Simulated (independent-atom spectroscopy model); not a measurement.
## X-ray reflectivity of SiO₂ / Si

Model calculation of the specular X-ray reflectivity by Parratt recursion with Névot-Croce roughness and Henke factors; no beam divergence or background; θ is the grazing angle of incidence, not 2θ. Photon energy 17479.3 eV; layers from the top.

```
layer  density (g/cm³)  thickness (nm)  roughness of its top (nm)
 SiO₂             1.98            32.2                       0.75
   Si             2.33       substrate                       0.64
```

(θ (°), log₁₀ R): (0.060, 0.00), (0.070, 0.00), (0.080, 0.00), (0.090, -0.01), (0.100, -0.12), (0.110, -0.73), (0.120, -1.13), (0.130, -1.74), (0.140, -1.82), (0.150, -1.72), (0.160, -1.82), (0.170, -2.10), (0.180, -2.45), (0.190, -2.52), (0.200, -2.43), (0.210, -2.43), (0.220, -2.59), (0.230, -2.86), (0.240, -3.08), (0.250, -3.05), (0.260, -2.96), (0.270, -2.98), (0.280, -3.13), (0.290, -3.39), (0.300, -3.57), (0.310, -3.51), (0.320, -3.42), (0.330, -3.43), (0.340, -3.57), (0.350, -3.81), (0.360, -4.00), (0.370, -3.94), (0.380, -3.83), (0.390, -3.83), (0.400, -3.95), (0.410, -4.18), (0.420, -4.38), (0.430, -4.35), (0.440, -4.23), (0.450, -4.20), (0.460, -4.30), (0.470, -4.52), (0.480, -4.75), (0.490, -4.74), (0.500, -4.61), (0.510, -4.56), (0.520, -4.63), (0.530, -4.83), (0.540, -5.08), (0.550, -5.13), (0.560, -5.00), (0.570, -4.91), (0.580, -4.96), (0.590, -5.14), (0.600, -5.40), (0.610, -5.52), (0.620, -5.39), (0.630, -5.27), (0.640, -5.28), (0.650, -5.43)

The reflectivity stays below one half from 0.11° on. Away from its ends the grid shows 9 minima deeper than 0.02 in log₁₀ R, and log₁₀ R is -5.4 at 0.65°.
